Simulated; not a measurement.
Ba3PbO:
```
Ba3PbO
1.0
    5.48929     0.00000     0.00000
    0.00000     5.48929     0.00000
    0.00000     0.00000     5.48929
Pb Ba O
1 3 1
Direct
  0.00000   0.00000   0.00000
  0.00000   0.50000   0.50000
  0.50000   0.00000   0.50000
  0.50000   0.50000   0.00000
  0.50000   0.50000   0.50000
```

Relaxed with r²SCAN. Special points in fractions of this cell's reciprocal vectors: Γ (0.000, 0.000, 0.000); X (0.000, 0.500, 0.000); M (0.500, 0.500, 0.000); R (0.500, 0.500, 0.500).

Task: List the band energies nearest the Fermi level at these points for r²SCAN with spin–orbit coupling (plane waves, PAW).

Result: In eV from the Fermi level; about four levels below and three above (degenerate sets whole), none deeper than 8.9 eV; points with the same levels are listed once.

```tsv
k	below	above
Γ	-0.13 -0.13 -0.13 -0.13	0.14 0.14 0.14 0.14
X	-1.13 -1.13 -0.56 -0.56	0.52 0.52 1.25 1.25
M	-1.33 -1.33 -1.18 -1.18	1.73 1.73 1.80 1.80
R	-0.17 -0.17 -0.17 -0.17	1.00 1.00 1.03 1.03 1.03 1.03
```

Space group Pm-3m (anti-perovskite). The workflow started from an entry of the Crystallography Open Database (COD). Its standing as an ambient phase is unchecked. Symmetry was held in the r²SCAN relaxation; its stability against distortions is not shown here. A small band overlap can be real or an error of a semilocal functional. The Fermi level of a semimetal is unsure by some 0.05 eV on such meshes.

Potentials: the later of the program's two PAW sets.
